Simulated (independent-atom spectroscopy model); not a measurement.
Calculated for a thin film: kinematic factor at the mean atomic weight, Rutherford cross section in the laboratory frame with L'Ecuyer screening, area = atoms × cross section. Energy loss, isotope splitting and nuclear resonances are left out, resolution is ideal, and atoms about as light as the ion give no peak. Conditions: 1.5 MeV ⁴He ions, scattering angle 170°.

Q: Every element of the compound shows at least one peak. Which elements are present, and in what ratio?

| energy (keV) | relative intensity |
| --- | --- |
| 110 | 0.66 |
| 544 | 24.4 |
| 1123 | 100.0 |
| 1145 | 38.9 |

In this model the signal per atom, relative to the largest, is 0.00563 for the peak at 110, 0.0783 for the peak at 544, 0.857 for the peak at 1123, 1.00 for the peak at 1145.

A: Li₃Mn₃CoO₈. Assignments: 110 Li, 544 O, 1123 Mn, 1145 Co. Intensity over signal per atom gives Li 0.66/0.00563 ≈ 120, O 24.4/0.0783 ≈ 310, Mn 100.0/0.857 ≈ 120, Co 38.9/1.00 ≈ 39, in the ratio 3 : 8 : 3 : 1.
